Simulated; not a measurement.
PbS:
```
PbS
1.0
    2.05600    -5.81317     0.00000
    2.05600     5.81317     0.00000
    0.00000     0.00000     4.26752
Pb S
2 2
Direct
  0.87325   0.12675   0.75000
  0.12675   0.87325   0.25000
  0.64070   0.35930   0.75000
  0.35930   0.64070   0.25000
```

PBE+D3(BJ) (plane waves, PAW) gives a gap of 1.05 eV without spin–orbit coupling, maximum on the T–Y line, 26 % of the way from T, minimum on the Σ0–Γ line, 27 % of the way from Σ0.

Task: What happens when spin–orbit coupling is switched on?

Result: The gap decreases by 0.36 eV, to 0.69 eV; maximum on the T–Y line, 27 % of the way from T, minimum on the T–Y line, 27 % of the way from T.

Task: Give the electron effective mass with spin–orbit coupling.

Result: 0.11, 0.13, 0.30 mₑ (principal values).

Task: Give the hole effective mass with spin–orbit coupling.

Result: 0.100, 0.15, 0.92 mₑ (principal values).

Space group Cmcm. The first step of the workflow began from a Materials Project structure, measured or hypothetical; the Crystallography Open Database copy checked does not list it. It is not the phase usual at ambient conditions (space group No. 225). Symmetry was held in the PBE+D3(BJ) relaxation; of distortions, only those at the zone centre were tested.

Potentials: the later of the program's two PAW sets.
